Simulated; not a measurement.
## Two-dimensional MoSe2, first-principles data

MoSe2:
```xyz
9
Lattice="5.8917 0.0000 0.0000 -2.9459 5.1024 0.0000 0.0000 0.0000 33.0000" Properties=species:S:1:pos:R:3 pbc="T T F"
Se    -1.9333     3.3486    14.7520
Se     1.0126     1.7538    14.7520
Se     3.8666     0.0000    14.7520
Mo     2.1078     3.6507    16.4011
Mo    -0.8381     1.4517    16.4011
Mo     1.6762     0.0000    16.4011
Se     0.0000     0.0000    18.2480
Se     0.0000     3.4016    17.9338
Se     2.9459     1.7008    17.9338
```
The layer is periodic in x and y and isolated along z.

Method: DFT-PBE with PAW potentials. Lattice and atoms are relaxed at this level; other levels are named.

Structure:

```json
{
 "In-plane lattice": "a = 5.892 Å",
 "distance_between_the_outermost_nuclei": "3.50 Å"
}
```

Electronic structure:

```json
{
  "electronic_character": "no gap, with almost no states at the Fermi level",
  "work_function": "5.03 from the upper, 4.74 eV from the lower vacuum level",
  "step_of_the_vacuum_level_across_the_layer": "0.28 eV",
  "Gap with spin–orbit coupling": "about 0.08 eV on the mesh and path"
}
```

Space group P31m (trimerised 1T (√3×√3)-type). The layer was typed in or built on a layer type; whether it exists free-standing was not checked. Symmetry was held in the PBE relaxation; its stability against distortions is not shown here. The run is not spin-polarised. A small band overlap can be real or an error of a semilocal functional. Scalar-relativistic: spin–orbit coupling is off unless named, which matters more the heavier the elements.

Potentials: the later of the program's two PAW sets.
